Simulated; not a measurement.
According to plane-wave PAW PBE, Na$_{2}$CO$_{3}$ in the hexagonal phase (P6_3/mmc; Na on 2c, Na on 2a, C on 2d, O on 6h) relaxes to a = 5.276 Å, c = 6.354 Å. Na on 2a has 6 nearest neighbours from 2.36 Å (octahedral); C has 3 nearest neighbours from 1.30 Å (trigonal planar). Against the elements it lies at -1.70 eV/atom, with no fitted shifts.

It is gapped at this level: 3.19 eV (direct). The valence maximum lies at Γ and the conduction minimum at Γ. The electron mass is 0.61 mₑ (isotropic). The hole mass is 1.5, 1.5, 16 mₑ (principal values).

An equation-of-state fit gives a bulk modulus of 38.3 GPa.

The first step of the workflow began from a Materials Project structure, measured or hypothetical; the Crystallography Open Database copy checked does not list it. COD files the formula under space group No. 12, so this cell is another polymorph or a model. Its standing as an ambient phase is unchecked. The PBE relaxation kept the symmetry of its start; its stability against distortions is not shown here. The references are the lowest solids computed at this level, not always the standard phases (solids in place of the gases).

Potentials: the later of the program's two PAW sets.
